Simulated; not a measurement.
The relaxed structure here is a generated cell of Co2Si: the first start was made by placing the elements on the sites of a structure type, and the end was not matched to a known phase here, so it may be hypothetical.

The end point of a relaxation of Co$_{2}$Si. These are PBE (plane waves to 420 eV, PAW, scalar-relativistic) values and carry that method's errors.

```xyz
6
Lattice="2.6008 0.0000 0.0000 0.0000 3.7787 0.0000 0.0000 0.0000 6.6346" Properties=species:S:1:pos:R:3 pbc="T T T"
Si     0.0000     0.0000     4.8655
Si     1.3004     1.8893     1.7691
Co     1.3004     0.0000     0.3660
Co     1.3004     1.8893     4.0726
Co     0.0000     1.8893     6.2686
Co     0.0000     0.0000     2.5620
```

Problem. Determine the symmetry and give the standard cell with its independent sites.

Solution. Space group Pmmn, origin choice 1 (No. 59); a = 2.601 Å, b = 3.779 Å, c = 6.635 Å, α = β = γ = 90.00°

```csv
atom,site,symmetry,x,y,z
Si,2a,mm2,0.0000,0.0000,0.7334
Co,2b,mm2,0.5000,0.0000,0.0552
Co,2a,mm2,0.0000,0.0000,0.3862
```

Problem. Give the shortest distances between elements (the closest pairs, up to four, under 3.6 Å).

Solution. Co–Si 2.30 Å; Co–Co 2.41 Å; Si–Si 2.60 Å.

The volume per atom is 10.87 Å³ and the band gap is no gap (metallic). The density of states at the Fermi level is about 1.1 states/eV/atom (0.05 eV Fermi–Dirac broadening, 18×12×7 k-mesh) and the magnetic moment is net 0.49 μB/atom, ferromagnetic.

Spin state reached: ferromagnetic (net 0.49 μB/atom), from parallel starting moments; other spin orders were not run from this start.

It was reached from a disturbed copy of a P6/mmm (No. 191) cell, against which it lies -0.35 eV/atom.
